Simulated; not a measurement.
MgIn2O4 (hypothetical normal spinel, Fd-3m, Mg on the tetrahedral and In on the octahedral sites; the real compound is largely an inverse spinel) at seven volumes, the unnamed program at the PBEsol level (PAW), shape and atoms relaxed at each. One row is withheld.

```tsv
V (Å³/atom)	P (GPa)	gap on the k-mesh (eV)
11.653	16.42	2.39
12.037	10.01	2.23
12.422	4.59	2.07
12.806	0.00	1.92
13.190	-3.89	1.78
13.574	?	?
13.958	-9.99	1.51
```

### Question
Fit the shown pressures and predict the withheld one.

### Answer
Third-order Birch–Murnaghan: P = (3/2)B₀(x^(7/2) − x^(5/2))[1 + (3/4)(B′ − 4)(x − 1)] with x = (V₀/V)^(2/3). Least squares on the six rows gives V₀ = 12.806 Å³/atom, B₀ = 140.7 GPa, B′ = 4.50. At V = 13.574, x = 0.9619 and P = -7.19 GPa. The run itself gave -7.19 GPa.

### Question
Do the same for the gap.

### Answer
A parabola in y = ln(V/V₀) gives E_g = 1.92 + (-4.9)y + (1)y² eV; at y = 0.0582 that is 1.64 eV. The run gave 1.64 eV.

A made-up cell: these elements were put on the sites of a structure type; the Crystallography Open Database copy checked does not list it. Its standing as an ambient phase is unchecked. Symmetry was held in the PBEsol relaxation; whether a distortion lowers the energy is not shown. Scalar-relativistic: spin–orbit coupling is off unless named, which matters more the heavier the elements.

Potentials: the earlier of the program's two PAW sets. The files were generated under PBE; for other functionals the program regenerates the frozen cores, and for LDA and PBEsol the local potential too.
